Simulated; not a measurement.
TlSb₄F₁₃: 121Sb nuclear quadrupole resonance

Cell: a COD entry, its atoms then relaxed with PBE in this cell.

```cif
data_TlSb4F13
_symmetry_space_group_name_H-M 'I4/m'
_symmetry_Int_Tables_number 87
_cell_length_a 9.6370
_cell_length_b 9.6370
_cell_length_c 6.5840
_cell_angle_alpha 90.000
_cell_angle_beta 90.000
_cell_angle_gamma 90.000
loop_
_atom_site_label
_atom_site_type_symbol
_atom_site_symmetry_multiplicity
_atom_site_Wyckoff_symbol
_atom_site_fract_x
_atom_site_fract_y
_atom_site_fract_z
Tl Tl 2 b 0.0000 0.0000 0.5000
Sb Sb 8 h 0.2775 0.9934 0.0000
F6 F 2 a 0.0000 0.0000 0.0000
F7 F 8 h 0.3772 0.9390 0.5000
F11 F 16 i 0.1129 0.7909 0.7789
```

One atom of each set is listed; the run and its k-mesh use a cell of 18 atoms with edges of 7.57, 7.57, 7.57 Å.

Method: Kohn–Sham DFT, PBE, plane waves and PAW, scalar-relativistic, 420 eV cutoff, Γ-centred 4×4×4 k-points, fixed occupations.

121Sb: I = 5/2, Q = -543.0 mb (year-2017 value). Static lattice, zero field.

Problem. The simulated lines lie at 64.2, 124.7 MHz. What are |C_Q|, η and |V_zz| at Sb?

Solution. For I = 5/2 and η = 0 the lines are 3|C_Q|/20 and twice that; η pulls their ratio below 2. Here |C_Q| = 418 MHz, η = 0.15 and |V_zz| = 31.8 × 10²¹ V/m². The calculation gives V_zz negative; the lines don't show the sign. The site has 3 F at 1.97–1.99 Å.

At Sb V_zz stands upright on the plane through its three neighbours (within 1°).

Without spin–orbit coupling (the program notes it for Sb) the gradients can shift by some per cent, and by up to a factor of two, as the program warns. With these PAW files V_zz is typically within 2 to 3 % of all-electron values, but misses above 10 % occur on Sb.

Run time: the run behind this (18 atoms in its input) needed 7.5 min on one thread of Arm Neoverse V2. Launch command: `dft run input.yaml --threads 1 --pin off --max-ram 3072MiB --backend cpu --events-out ev --progress --plain --runs-dir out`. The host was shared with other jobs. The program was a development build.
